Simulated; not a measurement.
AlNi₃:
```xyz
4
Lattice="3.5263 0.0000 0.0000 0.0000 3.5263 0.0000 0.0000 0.0000 3.5263" Properties=species:S:1:pos:R:3 pbc="T T T"
Al     0.0000     0.0000     0.0000
Ni     0.0000     1.7632     1.7632
Ni     1.7632     0.0000     1.7632
Ni     1.7632     1.7632     0.0000
```
The run started spin-polarised and ended ferromagnetic.

Relaxed with r²SCAN.

Q: Which orbitals make up the states near the Fermi level in DFT-r²SCAN with PAW potentials?

A: Within 0.5 eV of the Fermi level: Ni 3d 81 %, Al 3p 6 %, Al 3s 5 %. Projections are on Löwdin-orthogonalised atomic valence shells; empty p or d shells of many metals are not among them.

Q: Tabulate the density of states.

A: States/eV per cell of 4 atoms, in 0.25 eV bins, energy from the Fermi level.

```tsv
E (eV)	total	Ni 3d	Al 3p	Ni 4s
-7.85	0.61	0.04	0.12	0.22
-7.60	0.58	0.05	0.12	0.19
-7.35	0.56	0.06	0.12	0.16
-7.10	0.63	0.08	0.16	0.17
-6.85	0.72	0.11	0.20	0.19
-6.60	0.80	0.15	0.22	0.19
-6.35	0.94	0.23	0.24	0.20
-6.10	0.93	0.28	0.24	0.19
-5.85	0.71	0.15	0.27	0.22
-5.60	0.99	0.25	0.36	0.28
-5.35	1.32	0.41	0.45	0.32
-5.10	1.69	0.70	0.46	0.35
-4.85	1.93	1.00	0.42	0.31
-4.60	2.34	1.40	0.43	0.31
-4.35	2.43	1.59	0.43	0.28
-4.10	2.55	1.94	0.27	0.24
-3.85	3.53	2.90	0.23	0.32
-3.60	7.64	6.27	0.54	0.64
-3.35	7.26	6.27	0.68	0.17
-3.10	5.59	4.82	0.53	0.11
-2.85	5.93	5.15	0.48	0.15
-2.60	8.78	8.05	0.38	0.13
-2.35	5.37	4.98	0.14	0.09
-2.10	5.49	5.11	0.14	0.08
-1.85	7.25	6.81	0.16	0.09
-1.60	8.74	8.33	0.14	0.11
-1.35	12.11	11.61	0.12	0.23
-1.10	8.80	8.37	0.09	0.21
-0.85	10.84	10.14	0.17	0.22
-0.60	6.65	5.92	0.13	0.19
-0.35	2.66	2.10	0.11	0.15
-0.10	1.93	1.47	0.12	0.09
0.15	2.75	2.37	0.14	0.05
0.40	1.83	1.47	0.19	0.03
0.65	0.99	0.61	0.26	0.06
0.90	1.17	0.67	0.34	0.09
1.15	1.53	0.83	0.47	0.12
1.40	1.80	0.94	0.56	0.16
1.65	1.47	0.66	0.51	0.14
1.90	1.24	0.48	0.46	0.13
2.15	1.10	0.38	0.43	0.12
2.40	0.99	0.31	0.41	0.11
2.65	0.89	0.25	0.38	0.10
2.90	0.80	0.20	0.34	0.09
3.15	0.72	0.17	0.31	0.08
3.40	0.63	0.13	0.28	0.07
3.65	0.55	0.11	0.24	0.06
3.90	0.53	0.10	0.21	0.05
4.15	0.68	0.14	0.17	0.14
4.40	0.92	0.18	0.16	0.29
4.65	1.20	0.23	0.18	0.45
```

Space group Pm-3m (Cu3Au type). The r²SCAN relaxation kept the symmetry of its start. Magnetic state: ferromagnetic, the only order run, not a proven ground state. Other orbital occupations within this spin state were not tried. For itinerant 3d metals, meta-GGAs of the SCAN family and hybrids are commonly reported to give too large moments.

Potentials: the later of the program's two PAW sets.
